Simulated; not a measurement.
BeSnN₂ (R-3m), relaxed with r²SCAN+D4 (plane waves, PAW): a = b = 3.0366 Å, c = 14.3706 Å, α = β = 90.00°, γ = 120.00°.

```
Quantity                         Result
-------------------------------  ------
gap (eV)                           2.30
ΔH_f (eV/atom)                     0.04
electron conductivity mass (mₑ)    0.39
```

Problem. The same phase is relaxed and computed with PBE+D3(BJ) in the same code. What are the cell and these values now?

Solution. a = b = 3.0401 Å, c = 14.3652 Å, α = β = 90.00°, γ = 120.00°.

gap (eV): 1.62
ΔH_f (eV/atom): 0.14
electron conductivity mass (mₑ): 0.39

Typed or built starts, not in the databases checked: BeSnN2, R-3m (Be on 3a, Sn on 3b, N on 6c). All cells were relaxed under the symmetry of their starts (and spin orders); stability against distortions was not tested throughout. Spin–orbit coupling is left out wherever it is not named.

Potentials: the later of the program's two PAW sets.

The program is a plane-wave DFT code.

Formation energies count from the lowest solids of the elements computed at the same level, not from gases.
